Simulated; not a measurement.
ZnS:
```yaml
crystal:
  lattice:
    - [0.00000, 2.67820, 2.67820]
    - [2.67820, 0.00000, 2.67820]
    - [2.67820, 2.67820, 0.00000]
  atoms:
    - { symbol: Zn, position: [0.00000, 0.00000, 0.00000] }
    - { symbol: S, position: [0.75000, 0.75000, 0.75000] }
```

Relaxed with PBEsol. Special points in fractions of this cell's reciprocal vectors: Γ (0.000, 0.000, 0.000); X (0.500, 0.000, 0.500); U (0.625, 0.250, 0.625); K (0.375, 0.375, 0.750); L (0.500, 0.500, 0.500); W (0.500, 0.250, 0.750).

Problem. List the band energies nearest the valence-band maximum at these points for DFT-PBEsol with PAW potentials.

Solution. In eV from the valence-band maximum; about four levels below and three above (degenerate sets whole), none deeper than 8.9 eV; points with the same levels are listed once.

```
k                       below                above
-  --------------------------  -------------------
Γ  -5.96 -5.96 0.00 0.00 0.00  2.08 6.25 6.25 6.25
X     -5.73 -4.71 -2.35 -2.35      3.17 3.95 10.99
U     -5.59 -4.80 -3.29 -1.91       3.95 5.91 9.28
L     -5.75 -5.54 -0.92 -0.92       3.23 6.78 6.78
W     -5.53 -4.77 -2.93 -2.86       5.54 6.08 7.78
```

Space group F-43m (zinc blende). Symmetry was held in the PBEsol relaxation.

Potentials: the earlier of the program's two PAW sets. The files were generated under PBE; for other functionals the program regenerates the frozen cores, and for LDA and PBEsol the local potential too.
